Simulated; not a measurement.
Consider the following.

WO₂ (rutile)

```xyz
6
Lattice="4.9549 0.0000 0.0000 0.0000 4.9549 0.0000 0.0000 0.0000 2.6710" Properties=species:S:1:pos:R:3 pbc="T T T"
W      0.0000     0.0000     0.0000
W      2.4775     2.4775     1.3355
O      3.8660     3.8660     1.3355
O      1.0889     1.0889     1.3355
O      3.5664     1.3886     0.0000
O      1.3886     3.5664     0.0000
```

Equation-of-state scan: isotropic scaling of the cell above, V₀ being its volume. The atoms relax within the cell's symmetry.

The numbers are results of PBEsol (plane waves to 420 eV, PAW, scalar-relativistic), not measurements. k mesh 10×10×17 (Γ-centred), Fermi-Dirac smearing 0.05 eV. The energy includes the smearing's −TS. Stress and pressure are positive under compression. With the shape held, the modulus is that of even scaling; a crystal free to change shape is softer. Spin-orbit coupling is left out, though W is heavy. The relaxation of WO2 began in P2_1/c and ended in this group. This is the undistorted rutile parent, not the ambient form of WO2, which is monoclinic (P2_1/c, No. 14) with W atoms paired along the chains. WO2 is run without spin polarisation and with no Hubbard U. WO2 was relaxed with its symmetry unable to fall. ΔE is measured from the relaxed starting cell.

The scan covers V/V₀ from 0.900 to 1.100 in 9 points.

Question: What is the fitted pressure derivative B₀′?

Answer: 4.6.

Question: What bulk modulus at fixed cell shape B₀ follows from a third-order Birch-Murnaghan fit?

Answer: 313 GPa.

(A scan under strain: stresses follow from slopes of the energy per volume, elastic moduli from its curvatures.)
